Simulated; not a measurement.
BeSnN₂ (R-3m), relaxed with r²SCAN+D4 (plane waves, PAW): a = b = 3.0364 Å, c = 14.3690 Å, α = β = 90.00°, γ = 120.00°.

```
Quantity                         Result
-------------------------------  ------
gap (eV)                           2.31
ΔH_f (eV/atom)                     0.04
electron conductivity mass (mₑ)    0.39
```

Problem. The same phase is relaxed and computed with PBE+D3(BJ) in the same code. What are the cell and these values now?

Solution. a = b = 3.0399 Å, c = 14.3640 Å, α = β = 90.00°, γ = 120.00°.

gap (eV): 1.62
ΔH_f (eV/atom): 0.15
electron conductivity mass (mₑ): 0.39

Typed or built starts, not in the databases checked: BeSnN2, R-3m (Be on 3a, Sn on 3b, N on 6c). All cells were relaxed under the symmetry of their starts (and spin orders); stability against distortions was not tested throughout. Spin–orbit coupling is left out wherever it is not named.

Potentials: the earlier of the program's two PAW sets.

The program is a plane-wave DFT code.

Formation energies count from the lowest solids of the elements computed at the same level, not from gases.
